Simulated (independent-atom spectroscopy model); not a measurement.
X-ray reflectivity of W / IrO₂ / InSb / Al₂O₃

Simulated: specular X-ray reflectivity by Parratt recursion with Névot-Croce roughness and Henke factors; no beam divergence or background; θ is the grazing angle of incidence, not 2θ. Photon energy 10000 eV; layers from the top.

```
layer  density (g/cm³)  thickness (nm)  roughness of its top (nm)
    W            18.97            17.8                       0.13
 IrO₂            11.41            2.29                       0.23
 InSb             4.96            4.11                       0.14
Al₂O₃             3.95       substrate                       0.49
```

```tsv
θ (°)	log₁₀ R
0.08	-0.01
0.11	-0.01
0.14	-0.02
0.17	-0.02
0.2	-0.03
0.23	-0.04
0.26	-0.04
0.29	-0.05
0.32	-0.06
0.35	-0.08
0.38	-0.11
0.41	-0.18
0.44	-0.45
0.47	-0.99
0.5	-0.85
0.53	-1.09
0.56	-1.59
0.59	-1.58
0.62	-1.46
0.65	-1.58
0.68	-1.87
0.71	-2.08
0.74	-2.04
0.77	-2.03
0.8	-2.13
0.83	-2.26
0.86	-2.32
0.89	-2.37
0.92	-2.51
0.95	-2.65
0.98	-2.61
1.01	-2.51
1.04	-2.52
1.07	-2.71
1.1	-3.07
1.13	-3.13
1.16	-2.83
1.19	-2.69
1.22	-2.75
1.25	-3.05
1.28	-3.58
1.31	-3.43
1.34	-3.03
1.37	-2.89
1.4	-2.97
1.43	-3.30
1.46	-3.95
1.49	-3.69
1.52	-3.24
1.55	-3.09
1.58	-3.18
1.61	-3.52
1.64	-4.21
1.67	-3.92
1.7	-3.45
1.73	-3.31
1.76	-3.40
1.79	-3.73
1.82	-4.32
1.85	-4.09
```

The reflectivity stays below one half from 0.44° on. Away from its ends the grid shows 9 minima deeper than 0.02 in log₁₀ R, and log₁₀ R is -4.1 at 1.85°.
